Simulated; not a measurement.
ZrMo2:
```
ZrMo2
1.0
    0.00000     3.80554     3.80554
    3.80554     0.00000     3.80554
    3.80554     3.80554     0.00000
Mo Zr
4 2
Direct
  0.12500   0.12500   0.12500
  0.62500   0.12500   0.12500
  0.12500   0.12500   0.62500
  0.12500   0.62500   0.12500
  0.50000   0.50000   0.50000
  0.75000   0.75000   0.75000
```

Relaxed with PBE. Special points in fractions of this cell's reciprocal vectors: Γ (0.000, 0.000, 0.000); X (0.500, 0.000, 0.500); U (0.625, 0.250, 0.625); K (0.375, 0.375, 0.750); L (0.500, 0.500, 0.500); W (0.500, 0.250, 0.750).

**Question.** List the band energies nearest the Fermi level at these points for DFT-PBE with PAW potentials.

**Answer.** In eV from the Fermi level; about four levels below and three above (degenerate sets whole), none deeper than 8.9 eV; points with the same levels are listed once.

```json
[
 {"k": "Γ", "below": "-2.36 -2.36 -0.52 -0.52", "above": "0.37 0.37 0.37"},
 {"k": "X", "below": "-0.97 -0.97 -0.47 -0.47", "above": "1.41 1.41 1.71 1.71"},
 {"k": "U", "below": "-1.18 -0.77 -0.48 -0.29", "above": "0.33 0.76 0.77"},
 {"k": "L", "below": "-1.24 -1.24 -0.88 -0.88 -0.76", "above": "1.37 1.37 1.47 1.47"},
 {"k": "W", "below": "-0.75 -0.75 -0.21 -0.21", "above": "0.71 0.71 2.26 2.26"}
]
```

Space group Fd-3m (cubic Laves (MgCu2 type)). The workflow started from an entry of the Crystallography Open Database (COD). Its standing as an ambient phase is unchecked. The PBE relaxation kept the symmetry of its start; its stability against distortions is not shown here. The run is not spin-polarised. Spin–orbit coupling is left out wherever it is not named.

Potentials: the later of the program's two PAW sets.
